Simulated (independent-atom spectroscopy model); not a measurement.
## GdHO₂: microprobe k-ratios

Material: GdHO₂, density 6.809 g/cm³ (from a DFT-relaxed cell). k-ratios are calculated against notional pure-element standards by Monte Carlo with 8000 tracks; absorption is included, secondary fluorescence is not, and H to Be give no line. Absorption of lines under 1 keV comes from tables that are poor there, so their k-ratios are uncertain by tens of per cent; lines near an edge of the matrix are ill-defined too.

Beam 20 keV at normal incidence, take-off angle 40°.

```
 line  mass share (%)  k-ratio  k / mass fraction  escaping fraction  mean depth (nm)
Gd Lα            82.7    0.749               0.91               0.94              340
 O Kα            16.8   0.0829               0.49               0.20              440
```

Run: 0.85 s of CPU time on 1 thread of Intel(R) Xeon(R) Processor @ 2.60GHz (shared host), peak memory 0.87 GiB. The time includes the standards where they had not yet been cached.
